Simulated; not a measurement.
Hf2Cu: stiffness from a series of strains

```
CELL_PARAMETERS angstrom
-1.58475 1.58475 5.56665
1.58475 -1.58475 5.56665
1.58475 1.58475 -5.56665
ATOMIC_POSITIONS crystal
Hf 0.34000 0.34000 0.00000
Hf 0.66000 0.66000 0.00000
Cu 0.00000 0.00000 0.00000
```

Atoms are numbered in the order listed.

The cell comes from COD entry 1524980, which wasn't checked; take it as a given geometry.

Spin polarisation is left out, and whether a magnetic state lies lower isn't shown here.

No spin–orbit coupling, which matters for the heavy atoms here.

Theory: DFT, PBEsol, all-electron LAPW, scalar-relativistic.

The runs use a Γ-centred 16×16×16 k mesh, Fermi–Dirac smearing of 0.03 eV, basis error target 1 meV/atom, no spin polarisation.

The strain is applied along the Cartesian axes of the cell as listed (the other components stay zero). Fractional coordinates are held (clamped ions).

σ is the change of stress from the unstrained cell, whose pressure is -3.06 GPa (positive in compression); in σ tension is positive, so slopes are stress–strain coefficients at that pressure. In a metal the k mesh adds noise.

Only quantities that a quadratic follows smoothly over the whole series are listed; rougher ones are left out.

```tsv
εxx = εyy	σzz (GPa)	σxx (GPa)
-0.0200	-4.09	-5.75
-0.0100	-1.95	-2.76
0.0000	0.00	0.00
0.0200	3.37	4.86
```

**Question.** Fit the series and read off the stiffness at zero strain.

**Answer.** Least-squares fits y = p0 + p1 x + p2 x² to the rows give σzz (GPa): p1 = 186, p2 = -900; σxx (GPa): p1 = 265, p2 = -1100. So C13 + C23 = 186 GPa and C11 + C12 = 265 GPa, for these axes.

**Question.** One run, at εxx = εyy = 0.0100, is withheld. Predict its row.

**Answer.** The fits give 1.78, 2.54; the run gave 1.77, 2.54.

Run times: 5 timed runs behind this (inputs of 3 atoms) took 4.1 to 7.2 min of wall time each (median 4.7 min), on one thread of AMD EPYC 7R43 (Zen 3) or Arm Neoverse V1. Launch command: `dft run input.yaml --threads 1 --pin off --max-ram 4096MiB --backend cpu --events-out ev --progress --plain --runs-dir out`. The hosts were shared, so the times are rough. The program was a development build.
